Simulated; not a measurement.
A relaxed structure of TaN. Method: r2SCAN (plane waves to 500 eV, PAW, scalar-relativistic).

```
CELL_PARAMETERS angstrom
      0.00000     2.19798     2.19798
      2.19798     0.00000     2.19798
      2.19798     2.19798     0.00000
ATOMIC_POSITIONS crystal
  N  0.00000 0.00000 0.00000
  Ta 0.50000 0.50000 0.50000
```

**Question.** Determine the symmetry and give the standard cell with its independent sites.

**Answer.** Space group Fm-3m (No. 225); a = 4.396 Å, b = 4.396 Å, c = 4.396 Å, α = 90.00°, β = 90.00°, γ = 90.00°

```tsv
atom	site	symmetry	x	y	z
N	4a	m-3m	0.0000	0.0000	0.0000
Ta	4b	m-3m	0.5000	0.5000	0.5000
```

This is the rock salt type, which was set at the start. It is not the ground state of TaN, which is hexagonal.

**Question.** Give the shortest distances between elements (the closest pairs, up to four, under 3.6 Å).

**Answer.** N–Ta 2.20 Å; N–N 3.11 Å; Ta–Ta 3.11 Å.

- Volume per atom = 10.62 Å³
- Band gap = zero (metallic)
- Density of states at the Fermi level = about 0.43 states/eV/atom (0.05 eV Fermi–Dirac broadening, 18×18×18 k-mesh)

The run was done without spin polarisation, so magnetic order was not tried.

The run could not lose the symmetry of its start.

All atoms sit on sites fixed by symmetry, so only the cell could relax.
